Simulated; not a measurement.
NbN₃ (ReO3 type), relaxed and computed with several functionals (plane waves, PAW).

| functional | a (Å) | ΔH_f (eV/atom) | B₀ by P(V) fit (GPa) | spin order, net moment (μB/atom) |
|---|---|---|---|---|
| r²SCAN | 4.110 | 1.07 | 120 | ferrimagnetic; net 1.00 |
| PBEsol | ___ | ___ | ___ | ___ |
| PBE | 4.110 | 1.20 | 123 | ferrimagnetic; net 0.73 |

Task: Complete the blanks.

Result: 
- PBEsol, a (Å): 4.071
- PBEsol, ΔH_f (eV/atom): 1.19
- PBEsol, B₀ by P(V) fit (GPa): 129
- PBEsol, spin order, net moment (μB/atom): ferrimagnetic; net 0.70

Spin orders computed, not proven ground states: NbN3, ReO3 type with r²SCAN ferrimagnetic; NbN3, ReO3 type with PBEsol ferrimagnetic; NbN3, ReO3 type with PBE ferrimagnetic. Typed or built starts, not in the databases checked: NbN3, ReO3 type. All cells were relaxed under the symmetry of their starts (and spin orders); stability against distortions was not tested throughout. Spin–orbit coupling is left out wherever it is not named.

Potentials: the earlier of the program's two PAW sets. The files were generated under PBE; for other functionals the program regenerates the frozen cores, and for LDA and PBEsol the local potential too.

The program is a plane-wave DFT code.

Formation energies count from the lowest solids of the elements computed at the same level, not from gases.
